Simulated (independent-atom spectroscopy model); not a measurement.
**X-ray reflectivity of V / CeO₂ / ZrO₂ / InP**

Simulated: specular X-ray reflectivity by Parratt recursion with Névot-Croce roughness and Henke factors; no beam divergence or background; θ is the grazing angle of incidence, not 2θ. Photon energy 8047.8 eV; layers from the top.

| layer | density (g/cm³) | thickness (nm) | roughness of its top (nm) |
| --- | --- | --- | --- |
| V | 5.63 | 42.9 | 0.3 |
| CeO₂ | 6.81 | 1.6 | 0.53 |
| ZrO₂ | 5.36 | 16 | 0.53 |
| InP | 4.81 | substrate | 0.28 |

| θ (°) | log₁₀ R |
| --- | --- |
| 0.07 | -0.02 |
| 0.09 | -0.02 |
| 0.11 | -0.03 |
| 0.13 | -0.04 |
| 0.15 | -0.04 |
| 0.17 | -0.05 |
| 0.19 | -0.06 |
| 0.21 | -0.07 |
| 0.23 | -0.08 |
| 0.25 | -0.10 |
| 0.27 | -0.12 |
| 0.29 | -0.15 |
| 0.31 | -0.22 |
| 0.33 | -0.40 |
| 0.35 | -0.67 |
| 0.37 | -0.87 |
| 0.39 | -1.11 |
| 0.41 | -1.15 |
| 0.43 | -1.40 |
| 0.45 | -1.48 |
| 0.47 | -1.51 |
| 0.49 | -1.70 |
| 0.51 | -1.79 |
| 0.53 | -1.87 |
| 0.55 | -1.90 |
| 0.57 | -1.96 |
| 0.59 | -2.20 |
| 0.61 | -2.22 |
| 0.63 | -2.09 |
| 0.65 | -2.25 |
| 0.67 | -2.52 |
| 0.69 | -2.43 |
| 0.71 | -2.38 |
| 0.73 | -2.50 |
| 0.75 | -2.62 |
| 0.77 | -2.72 |
| 0.79 | -2.74 |
| 0.81 | -2.63 |
| 0.83 | -2.68 |
| 0.85 | -2.99 |
| 0.87 | -3.04 |
| 0.89 | -2.79 |
| 0.91 | -2.82 |
| 0.93 | -3.10 |
| 0.95 | -3.21 |
| 0.97 | -3.08 |
| 0.99 | -3.07 |
| 1.01 | -3.11 |
| 1.03 | -3.22 |
| 1.05 | -3.43 |
| 1.07 | -3.37 |
| 1.09 | -3.16 |
| 1.11 | -3.22 |
| 1.13 | -3.58 |
| 1.15 | -3.64 |
| 1.17 | -3.36 |
| 1.19 | -3.35 |
| 1.21 | -3.56 |
| 1.23 | -3.70 |
| 1.25 | -3.68 |

The reflectivity stays below one half from 0.33° on. Away from its ends the grid shows 8 minima deeper than 0.02 in log₁₀ R, and log₁₀ R is -3.7 at 1.25°. Above the critical angle this step would barely resolve the fastest fringes.
